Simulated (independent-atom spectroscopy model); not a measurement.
**Ba₅Hf₂N₆: calculated X-ray and electron spectroscopy data**

Density 5.98 g/cm³ (from a DFT-relaxed cell); formula mass 1130 g/mol; mass fractions Ba 60.9 %, Hf 31.7 %, N 7.5 %.

**Photoelectron survey.** Simulated survey. Each area is atoms × Dirac-Hartree-Slater cross section × dipole angular factor (unpolarised light) × TPP-2M mean free path, with flat transmission and tabulated elemental binding energies, so there are no chemical shifts. The TPP-2M gap parameter is set to 0, which shortens the paths if the solid is an insulator. Listed are full shells bound by more than 14 eV, with kinetic energy above 150 eV and area above 1 % of the strongest (a doublet is listed only if both partners pass the cuts on binding and kinetic energy, and then whole if its stronger partner passes 1 %); Auger lines and the 2s levels of N, O and F are left out, and shallow levels are bands in real solids.

Conditions: photon energy 1486.7 eV, 90° between source and analyser.

```csv
binding energy (eV),assignment,relative intensity
14.2,Hf 4f7/2,11.3
14.8,Ba 5p3/2,3.1
15.9,Hf 4f5/2,8.9
17.0,Ba 5p1/2,1.6
29.9,Hf 5p3/2,2.1
30.3,Ba 5s,1.7
38.0,Hf 5p1/2,0.98
64.2,Hf 5s,1.1
89.9,Ba 4d5/2,23.7
92.6,Ba 4d3/2,16.5
178.6,Ba 4p3/2,19.0
192.0,Ba 4p1/2,9.2
211.5,Hf 4d5/2,22.5
220.0,Hf 4d3/2,15.4
253.5,Ba 4s,7.9
380.7,Hf 4p3/2,11.8
401.6,N 1s,13.7
438.2,Hf 4p1/2,4.8
538.0,Hf 4s,4.1
780.5,Ba 3d5/2,100.0
795.7,Ba 3d3/2,67.8
1063.0,Ba 3p3/2,34.3
1137.0,Ba 3p1/2,13.7
1293.0,Ba 3s,7.7
```

**Electron-excited X-ray lines.** Simulated for a thin foil from relativistic binary-encounter-Bethe cross sections with tabulated yields, Coster-Kronig feeding and branching; no absorption or detector response. Only a fixed set of main lines is modelled (Kα, Kβ; from Sc Lℓ, Lη, Lα, Lβ1-4,6,15, Lγ1-3; from Gd Mα and Mβ, which are rough), and Siegbahn partners within 80 eV are merged at their weighted mean. Lines under 0.5 % are left out.

Conditions: 100 keV beam, spectrum up to 10 keV.

| energy (keV) | assignment | relative intensity |
| --- | --- | --- |
| 0.392 | N Kα1,2 | 64.5 |
| 1.645 | Hf Mα1,2 | 80.6 |
| 1.699 | Hf Mβ | 23.8 |
| 3.954 | Ba Lℓ | 3.9 |
| 4.331 | Ba Lη | 1.2 |
| 4.465 | Ba Lα1,2 | 100.0 |
| 4.827 | Ba Lβ1 | 44.3 |
| 4.897 | Ba Lβ3,4 | 17.4 |
| 4.994 | Ba Lβ6 | 0.87 |
| 5.157 | Ba Lβ2,15 | 15.8 |
| 5.531 | Ba Lγ1 | 7.2 |
| 5.804 | Ba Lγ2,3 | 4.0 |
| 6.960 | Hf Lℓ | 1.8 |
| 7.893 | Hf Lα1,2 | 38.9 |
| 8.905 | Hf Lβ4 | 3.1 |
| 9.023 | Hf Lβ1 | 16.4 |
| 9.163 | Hf Lβ3 | 4.0 |
| 9.346 | Hf Lβ2,15 | 6.7 |
